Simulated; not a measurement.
Total density of states per atom from the unnamed program at the r²SCAN level (PAW), in 0.25 eV bins, energy from the Fermi level:

(E (eV), states/eV/atom): (-7.80, 0.00); (-7.55, 0.02); (-7.30, 0.04); (-7.05, 0.05); (-6.80, 0.06); (-6.55, 0.08); (-6.30, 0.09); (-6.05, 0.10); (-5.80, 0.12); (-5.55, 0.15); (-5.30, 0.20); (-5.05, 0.20); (-4.80, 0.28); (-4.55, 0.58); (-4.30, 0.71); (-4.05, 1.09); (-3.80, 1.15); (-3.55, 0.86); (-3.30, 0.62); (-3.05, 0.63); (-2.80, 0.91); (-2.55, 0.89); (-2.30, 2.00); (-2.05, 2.95); (-1.80, 2.07); (-1.55, 1.67); (-1.30, 1.50); (-1.05, 1.67); (-0.80, 0.42); (-0.55, 0.47); (-0.30, 0.54); (-0.05, 0.88); (0.20, 1.43); (0.45, 1.59); (0.70, 1.09); (0.95, 0.79); (1.20, 1.81); (1.45, 1.62); (1.70, 1.80); (1.95, 1.23); (2.20, 0.70); (2.45, 0.98)

**Question.** Pick the material that matches.
(A) Nb2O5, C2/c (Nb on 8f, O on 8f, O on 4e, O on 8f)
(B) NbCr2, cubic Laves (MgCu2 type)
(C) NbH2, fluorite
(D) NbB, Cmcm (Nb on 4c, B on 4c)

**Answer.** B, NbCr2, cubic Laves (MgCu2 type). Within 0.5 eV of the Fermi level: Cr 3d 67 %, Nb 4d 26 %. Projections are on Löwdin-orthogonalised atomic valence shells; empty p or d shells of many metals are not among them.

Space group Fd-3m (cubic Laves (MgCu2 type)). The workflow started from an entry of the Crystallography Open Database (COD). Its standing as an ambient phase is unchecked. The r²SCAN relaxation kept the symmetry of its start; whether a distortion lowers the energy is not shown. The workflow began spin-polarised and lost its moments. Its formation energy is positive at this level, so the cell may be metastable or incomplete. Spin–orbit coupling is left out wherever it is not named.

Potentials: the later of the program's two PAW sets.
